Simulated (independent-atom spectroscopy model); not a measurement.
# Angle-resolved photoemission from 1.4 nm HfO₂ on GaAs

Model calculation of the angle-resolved photoelectron peak ratio of a uniform film on a substrate, with effective attenuation lengths from TPP-2M inelastic mean free paths (nominal band gaps) corrected for elastic scattering by the single-scattering albedo, Dirac-Hartree-Slater cross sections, magic-angle geometry in the dipole approximation. Angles are from the surface normal. Film HfO₂ (8.89 g/cm³) on GaAs (5.32 g/cm³), photon energy 1486.7 eV, peaks Hf 4d5/2 (film) and Ga 2p3/2 (substrate).

Attenuation lengths: 1.73 nm for the film peak in the film, 0.713 nm for the substrate peak in the film and 0.826 nm in the substrate.

The ratio is R = R∞·[1 − exp(−d/(L_f cos θ))]/exp(−d/(L_s cos θ)), with L_f and L_s the first two lengths and R∞ = 0.9978 the ratio of the bulk signals, which holds the third.

```tsv
emission angle (°)	film/substrate ratio
0	3.95
10	4.11
20	4.66
30	5.85
40	8.45
45	10.9
50	15.2
55	23.1
```
